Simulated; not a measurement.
Hf$_{2}$S:
```yaml
crystal:
  lattice:
    - [3.43717, 0.00000, 0.00000]
    - [-1.71858, 2.97667, 0.00000]
    - [0.00000, 0.00000, 32.00000]
  atoms:
    - { symbol: Hf, position: [0.66667, 0.33333, 0.45480] }
    - { symbol: S, position: [0.00000, 0.00000, 0.50000] }
    - { symbol: Hf, position: [0.33333, 0.66667, 0.54520] }
```
The layer is periodic in x and y and isolated along z.

Relaxed with r²SCAN+D4.

Q: Tabulate the total density of states from plane-wave PAW r²SCAN+D4.

A: States/eV per cell of 3 atoms, means over 0.25 eV bins, energy of the bin centre from the Fermi level.

| E (eV) | total |
|---|---|
| -7.85 | 1.68 |
| -7.60 | 1.43 |
| -7.35 | 0.98 |
| -7.10 | 2.10 |
| -6.85 | 2.80 |
| -6.60 | 4.16 |
| -6.35 | 1.39 |
| -6.10 | 2.24 |
| -5.85 | 1.74 |
| -5.60 | 1.02 |
| -5.35 | 0.00 |
| -5.10 | 0.00 |
| -4.85 | 0.00 |
| -4.60 | 0.00 |
| -4.35 | 0.00 |
| -4.10 | 0.00 |
| -3.85 | 0.00 |
| -3.60 | 0.00 |
| -3.35 | 0.00 |
| -3.10 | 0.00 |
| -2.85 | 0.75 |
| -2.60 | 1.27 |
| -2.35 | 1.66 |
| -2.10 | 2.01 |
| -1.85 | 1.16 |
| -1.60 | 0.86 |
| -1.35 | 1.82 |
| -1.10 | 2.55 |
| -0.85 | 2.88 |
| -0.60 | 2.55 |
| -0.35 | 3.99 |
| -0.10 | 2.86 |
| 0.15 | 2.05 |
| 0.40 | 1.52 |
| 0.65 | 2.77 |
| 0.90 | 3.07 |
| 1.15 | 2.63 |
| 1.40 | 1.84 |
| 1.65 | 2.22 |
| 1.90 | 3.08 |
| 2.15 | 5.98 |
| 2.40 | 4.86 |
| 2.65 | 4.34 |
| 2.90 | 3.84 |

Space group P-3m1 (1T M2X-type). The layer was typed in or built on a layer type; whether it exists free-standing was not checked. The cell was relaxed with r²SCAN+D4 under the symmetry of its start; whether a distortion lowers the energy is not shown. No spin polarisation was allowed. Scalar-relativistic: spin–orbit coupling is off unless named, which matters more the heavier the elements.

Potentials: the later of the program's two PAW sets.
